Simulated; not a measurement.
FeBiO3 in space group R3c (No. 161; Fe on 6a, Bi on 6a, O on 18b) at seven volumes, the unnamed program at the PBE level (PAW), shape and atoms relaxed at each. One row is withheld.

```csv
V (Å³/atom),P (GPa),gap on the k-mesh (eV)
11.647,11.28,0.75
12.031,6.76,0.90
12.415,3.02,1.01
12.799,0.00,1.09
13.183,?,?
13.567,-4.05,1.16
13.951,-5.20,1.17
```

Q: Fit the shown pressures and predict the withheld one.

A: P = (3/2)B₀(x^(7/2) − x^(5/2))[1 + (3/4)(B′ − 4)(x − 1)] with x = (V₀/V)^(2/3). Least squares on the six rows gives V₀ = 12.809 Å³/atom, B₀ = 84.9 GPa, B′ = 7.27. At V = 13.183, x = 0.9810 and P = -2.20 GPa. The run itself gave -2.34 GPa.

Q: Do the same for the gap.

A: A parabola in y = ln(V/V₀) gives E_g = 1.09 + (2.2)y + (-15)y² eV; at y = 0.0288 that is 1.14 eV. The run gave 1.13 eV.

The cell was relaxed with PBE under the symmetry of its start, as lowered by the spin order. The final state is antiferromagnetic, chosen from 4 collinear starts compared on coarse meshes (ties went to the first, and starts can fall back to one state), not a proven ground state. Textbook magnetic order: antiferromagnetic. No Hubbard U is applied. Spin–orbit coupling is left out wherever it is not named.

Potentials: the earlier of the program's two PAW sets.
